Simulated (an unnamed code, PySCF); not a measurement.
Question: Find candidates with dipole moment 2.1 to 3 D (B3LYP/def2-TZVPD, PySCF); atomisation energy 470 to 670 kcal/mol (CCSD(T)/CBS(cc-pVTZ,cc-pVQZ) + [CCSDT(Q) - CCSD(T)]/cc-pVDZ + core + X2C, the unnamed code).

Answer: This is not unique; one that fits is 

```
substance                              dipole moment  atomisation energy                                                                                            conditions
-------------------------------------  -------------  ------------------  ----------------------------------------------------------------------------------------------------
C2H3O (SMILES C[C]=O, multiplicity 2)         2.59 D      582.7 kcal/mol  gas phase, dipole moment at the PBE0-D3(BJ)/def2-TZVP geometry; atomisation energy at the B3LYP-D3(BJ)/def2-TZVP geometry, electronic, to ground-state atoms. No spin-orbit coupling
```

Stability and synthesis are not judged here.
